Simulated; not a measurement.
# ⁹⁷Mo nuclear quadrupole resonance in SiMo3

Cell: an entry of the Crystallography Open Database (COD), whose atoms a relaxation with PBE at fixed cell left in place.

```
CELL_PARAMETERS angstrom
4.88900 0.00000 0.00000
0.00000 4.88900 0.00000
0.00000 0.00000 4.88900
ATOMIC_POSITIONS crystal
Si 0.00000 0.00000 0.00000
Si 0.50000 0.50000 0.50000
Mo 0.25000 0.00000 0.50000
Mo 0.50000 0.75000 0.00000
Mo 0.75000 0.00000 0.50000
Mo 0.50000 0.25000 0.00000
Mo 0.00000 0.50000 0.75000
Mo 0.00000 0.50000 0.25000
```

Atoms are numbered from 1 in the order listed; like atoms form one site, named after its first atom.

Method: Kohn–Sham DFT, PBE, plane waves and PAW, scalar-relativistic, 420 eV cutoff, Γ-centred 7×7×7 k-points, Fermi–Dirac smearing 0.05 eV.

⁹⁷Mo: I = 5/2, Q = 255.0 mb (year-2017 value). Static lattice, zero field.

Task: The simulated lines lie at 4.46, 8.92 MHz. What are |C_Q|, η and |V_zz| at Mo?

Result: For I = 5/2 and η = 0 the lines are 3|C_Q|/20 and twice that; η pulls their ratio below 2. Here |C_Q| = 29.7 MHz, η = 0.00 and |V_zz| = 4.82 × 10²¹ V/m². The calculation gives V_zz positive; the lines don't show the sign. The site has 10 Mo at 2.44–2.99 Å, 4 Si at 2.73 Å.

An axis of threefold or higher order runs through Mo, so V_zz lies along it and η is zero.

The run finds no gap above 0.1 eV (a metal, or nearly one), so the gradients can move by 10 % or more with the k-mesh. Without spin–orbit coupling (the program notes it for Mo) the gradients can shift by some per cent, and by up to a factor of two, as the program warns.

Timing: the run behind this (8 atoms in its input) needed 11 s of wall time on one thread of Arm Neoverse V2, with a peak memory of 0.46 GiB. Command: `dft run input.yaml --threads 1 --pin off --max-ram 3072MiB --backend cpu --events-out ev --progress --plain --runs-dir out`. The host was shared, and the program was a development build.
